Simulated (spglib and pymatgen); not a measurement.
Space group Pmma (No. 51); a = 4.469 Å, b = 2.773 Å, c = 4.825 Å, α = β = γ = 90.00°

```csv
atom,site,symmetry,x,y,z
Ir,2f,mm2,0.2500,0.5000,0.3224
W,2e,mm2,0.7500,0.0000,0.1726
```

**Question.** Decompose the zone-centre vibrations into irreducible representations and say which are IR or Raman active.

**Answer.** Point group mmm, 4 atoms in the primitive cell, 12 modes. Γ = 2Ag + 2B2g + 2B3g + 2B1u + 2B2u + 2B3u. Acoustic: B1u + B2u + B3u. IR active: B1u + B2u + B3u. Raman active: 2Ag + 2B2g + 2B3g. Silent: none. (Labels as in phonopy's character tables, standard setting.)

The structure is the DFT-relaxed one (GGA, GGA+U or r2SCAN) of Materials Project entry mp-30744. (spglib and pymatgen; tolerance 0.01 Å.)
